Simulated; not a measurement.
# Rh: stiffness from a series of strains

```
CELL_PARAMETERS angstrom
0.00000 1.90155 1.90155
1.90155 0.00000 1.90155
1.90155 1.90155 0.00000
ATOMIC_POSITIONS crystal
Rh 0.00000 0.00000 0.00000
```

The geometry is COD entry 9008482, unchecked; take it as a test cell.

Theory: DFT, PBEsol, all-electron LAPW, scalar-relativistic.

Numerical set-up: a Γ-centred 16×16×16 k mesh, Fermi–Dirac smearing of 0.08 eV, basis error target 1 meV/atom, no spin polarisation.

The strain is applied along the Cartesian axes of the cell as listed (the other components stay zero). Fractional coordinates are held (clamped ions).

σ is the change of stress from the unstrained cell, whose pressure is -4.89 GPa (positive in compression); in σ tension is positive, so slopes are stress–strain coefficients at that pressure. In a metal the k mesh adds noise.

Only quantities that a quadratic follows smoothly over the whole series are listed; rougher ones are left out.

```tsv
εxx = εyy	σzz (GPa)	σxx (GPa)
-0.0300	-13.36	-22.36
-0.0200	-8.41	-14.00
-0.0100	-3.97	-6.58
0.0000	0.00	0.00
0.0100	3.55	5.82
0.0300	9.52	15.44
```

(1) Fit the series and read off the stiffness at zero strain.

(2) One run, at εxx = εyy = 0.0200, is withheld. Predict its row.

Answers

(1) Least-squares fits y = p0 + p1 x + p2 x² to the rows give σzz (GPa): p1 = 380, p2 = -2100; σxx (GPa): p1 = 628, p2 = -3800. So 2 C12 = 380 GPa and C11 + C12 = 628 GPa.

(2) The fits give 6.76, 11.04; the run gave 6.71, 10.94.

Time and hardware: 7 timed runs behind this needed 19 to 25 s of wall time each (median 23 s), on one thread of Arm Neoverse V1 or Arm Neoverse V2. Launch command: `dft run input.yaml --threads 1 --pin off --max-ram 3072MiB --backend cpu --events-out ev --progress --plain --runs-dir out`. The hosts were shared, so the times are rough. The program was a development build.
